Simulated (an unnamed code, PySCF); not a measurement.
# What different calculations give for Ag2 (SMILES [Ag][Ag])

**Molecular properties.** Dipole moment: 0.00 D (CAM-B3LYP/def2-TZVPD, PySCF) [1]. Dipole moment: 0.00 D (M06-2X/def2-TZVPD, PySCF) [1]. Dipole moment: 0.00 D (PBE/def2-TZVPD, PySCF) [1]. Dipole moment: 0.00 D (PBE0/def2-TZVPD, PySCF) [1]. Dipole moment: 0.00 D (ωB97X/def2-TZVPD, PySCF) [1]. Highest occupied level: -6.69 eV (CAM-B3LYP/def2-TZVPD, PySCF) [1]. Highest occupied level: -6.10 eV (M06-2X/def2-TZVPD, PySCF) [1]. Highest occupied level: -5.21 eV (PBE/def2-TZVPD, PySCF) [1]. Highest occupied level: -7.41 eV (ωB97X/def2-TZVPD, PySCF) [1]. Mean static polarisability: 91.1 bohr³ (CAM-B3LYP/def2-TZVPD, PySCF) [1]. Mean static polarisability: 103 bohr³ (M06-2X/def2-TZVPD, PySCF) [1]. Mean static polarisability: 86.0 bohr³ (PBE/def2-TZVPD, PySCF) [1]. Mean static polarisability: 90.7 bohr³ (PBE0/def2-TZVPD, PySCF) [1]. Mean static polarisability: 96.2 bohr³ (ωB97X/def2-TZVPD, PySCF) [1]. Orbital gap: 5.06 eV (CAM-B3LYP/def2-TZVPD, PySCF) [1]. Orbital gap: 4.24 eV (M06-2X/def2-TZVPD, PySCF) [1]. Orbital gap: 2.05 eV (PBE/def2-TZVPD, PySCF) [1]. Orbital gap: 3.33 eV (PBE0/def2-TZVPD, PySCF) [1]. Orbital gap: 6.72 eV (ωB97X/def2-TZVPD, PySCF) [1]. Atomisation energy: 37.4 kcal/mol (CCSD(T)/CBS(def2-TZVPP,def2-QZVPP) + [CCSDT(Q) - CCSD(T)]/def2-TZVPP, the unnamed code) [2]. Atomisation energy De: 156.4 kJ/mol (CCSD(T)/CBS(def2-TZVPPD,def2-QZVPPD), the unnamed code) [3]. Vertical ionisation energy (to the doublet): 7.63 eV (CCSD(T)/CBS(def2-TZVPPD,def2-QZVPPD), the unnamed code) [3].

[1] gas phase, geometry PBE0-D3(BJ)/def2-TZVPD. [2] electronic, to ground-state atoms. No spin-orbit coupling. [3] geometry B3LYP-D3(BJ)/def2-TZVP (unnamed code). Frozen core, no spin-orbit coupling.

Each value carries the errors of the level beside it; levels differ from row to row.
